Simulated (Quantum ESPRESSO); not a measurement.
Electric field gradients in AlGa₃N₄ (changed cell)

```
AlGa3N4
1.0
    4.47169     0.00000     0.00000
    0.00000     4.47169     0.00000
    0.00000     0.00000     4.47169
Al Ga N
1 3 4
Direct
  0.00000   0.00000   0.00000
  0.50000   0.50000   0.00000
  0.00000   0.50000   0.50000
  0.50000   0.00000   0.50000
  0.76087   0.76087   0.23913
  0.76087   0.23913   0.76087
  0.23913   0.23913   0.23913
  0.23913   0.76087   0.76087
```
The cell was made here from a computed Materials Project entry: N5 and its equivalents moved by 0.04 Å along (0.58, 0.58, -0.58), space group kept. The parent is AlGa3N4 in P-43m; whether this form has been observed was not checked. Stability against distortions was not tested.

Computed: field gradients by the PAW reconstruction of the field gradient on a scalar-relativistic PBE ground state (a modified build of Quantum ESPRESSO, JTH datasets), 25 Ha, k-mesh 5×5×5 through Γ.

```
site                  site symmetry  Vzz (10²¹ V/m²)   η_Q  ∣C_Q∣ (MHz)
--------------------  -------------  ---------------  ----  -----------
Al (atom 1)                    -43m                0     –     0 (²⁷Al)
Ga (atoms 2, 3, 4)             -42m             1.94  0.00  8.04 (⁶⁹Ga)
N (atoms 5, 6, 7, 8)             3m            -1.75  0.00   0.86 (¹⁴N)
```

Quadrupole moments taken as inputs (sizes, barn, from the tables of PySCF and pymatgen): ²⁷Al 0.1466, ⁶⁹Ga 0.171, ¹⁴N 0.0204.

Principal values are ordered |Vxx| ≤ |Vyy| ≤ |Vzz|, η = (Vxx − Vyy)/Vzz, and C_Q = eQVzz/h is given by its size. Cores are frozen. Against all-electron runs on small test molecules, this scheme's |Vzz| missed by −8 % on Ga, under 1 % on N.
